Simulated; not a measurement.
In plane-wave PAW PBEsol, WO₃ in the monoclinic phase (P2_1/c; W on 4e, O on 4e, O on 4e, O on 4e) relaxes to a = 3.859 Å, b = 7.673 Å, c = 7.477 Å, β = 90.0°. Against the elements it lies at -2.15 eV/atom, with no fitted shifts.

It is gapped at this level: 1.40 eV (indirect). HSE06 on the same cell gives 2.63 eV. Gap from PBEsol with spin–orbit coupling: 1.33 eV. Electrons at the band edge weigh 0.22, 0.28, 29 mₑ (principal values).

The workflow started from a Materials Project entry (that database holds measured and hypothetical structures alike); the Crystallography Open Database files this formula in space group No. 14, but the cells were not matched. Its standing as an ambient phase is unchecked. Symmetry was held in the PBEsol relaxation; its stability against distortions is not shown here. The run is not spin-polarised. No Hubbard U is applied. The references are the lowest solids computed at this level, not always the standard phases (solids in place of the gases). Spin–orbit coupling is left out wherever it is not named.

Potentials: the later of the program's two PAW sets.
